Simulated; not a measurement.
Values for one crystal, relaxed and computed with plane-wave PAW HSE06; other levels are named.

- Volume per atom = 25.49 Å³
- Band gap = 2.10 eV (direct)
- Conduction-band minimum = at Γ
- Pressure derivative B′ = 4.5
- Bulk modulus (Birch–Murnaghan fit) = 59.4 GPa
- Valence-band maximum = at Γ

**Question.** Which compound is it?
A) CdS, zinc blende
B) PtS, P4_2/mmc (Pt on 2c, S on 2e)
C) BeS, rock salt
D) BAs, zinc blende

**Answer.** A, CdS, zinc blende

Space group F-43m (zinc blende). The HSE06 relaxation kept the symmetry of its start. The hybrid was solved on a coarse mesh, the path and, where they were found, the r²SCAN edge points; its band edges are the extreme levels among these. Spin–orbit coupling is left out wherever it is not named.

Potentials: the later of the program's two PAW sets.
